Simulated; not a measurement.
# SnO2 — ¹⁷O NMR of the central transition

Cell: a computed structure from the Materials Project (it need not be an observed phase).

```
Sn O
1.0
     4.76482    0.00000    0.00000
     0.00000    4.76482    0.00000
     0.00000    0.00000    3.20750
Sn O
2 4
Direct
  0.50000 0.50000 0.50000
  0.00000 0.00000 0.00000
  0.19403 0.80597 0.50000
  0.80597 0.19403 0.50000
  0.30597 0.30597 0.00000
  0.69403 0.69403 0.00000
```

Sites (sets of like atoms) are named by element and the number of their first atom in this list.

Computed with an electronic-structure code: DFT, PBE, plane waves and PAW, scalar-relativistic, 420 eV cutoff, Γ-centred 7×7×10 k-points, Fermi–Dirac smearing 0.01 eV.

¹⁷O has I = 5/2 and Q = -25.58 mb (Pyykkö 2018); at 28.2 T its Larmor frequency is ν₀ = 162.8 MHz. Only the quadrupole interaction is simulated: positions count from each site's isotropic chemical shift, and J coupling is left out, as are shift anisotropy and dipolar coupling, which fast spinning averages.

Simulated pattern of one O site (fast magic-angle spinning, Gaussian broadening 0.2 kHz):

| offset (kHz) | height |
| --- | --- |
| -4.304 | 0 |
| -4.172 | 2 |
| -4.041 | 5 |
| -3.909 | 7 |
| -3.777 | 7 |
| -3.645 | 7 |
| -3.513 | 7 |
| -3.381 | 7 |
| -3.249 | 8 |
| -3.118 | 8 |
| -2.986 | 8 |
| -2.854 | 13 |
| -2.722 | 34 |
| -2.590 | 65 |
| -2.458 | 84 |
| -2.326 | 73 |
| -2.195 | 59 |
| -2.063 | 53 |
| -1.931 | 50 |
| -1.799 | 49 |
| -1.667 | 49 |
| -1.535 | 49 |
| -1.403 | 51 |
| -1.272 | 54 |
| -1.140 | 58 |
| -1.008 | 67 |
| -0.876 | 85 |
| -0.744 | 100 |
| -0.612 | 82 |
| -0.480 | 48 |
| -0.348 | 11 |
| -0.217 | 1 |

Problem. Which |C_Q| and η does the pattern imply?

Solution. The pattern spans 3.69 kHz before broadening and its centre of gravity is at -1.66 kHz, which fixes P_Q; the places of the horns and steps fix η. That gives P_Q = 6.70 MHz, |C_Q| = 6.68 MHz and η = 0.13. The sign of C_Q can't be read from the pattern.

At O V_zz stands upright on the plane through its three neighbours (within 1°).

At this cell the PBE pressure is 7 GPa, so with PBE the cell would grow if it were relaxed. The entry's cell may itself be off. Without spin–orbit coupling (the program notes it for Sn) the gradients can shift by some per cent, and by up to a factor of two, as the program warns.

Hardware: 1 thread of Arm Neoverse N1 (aarch64; 36 cores open to the job, memory cap 3.0 GiB, no GPU), a shared host with a load of 0.9 a core. Wall time 20 s, CPU time 20 s, peak memory 0.43 GiB.
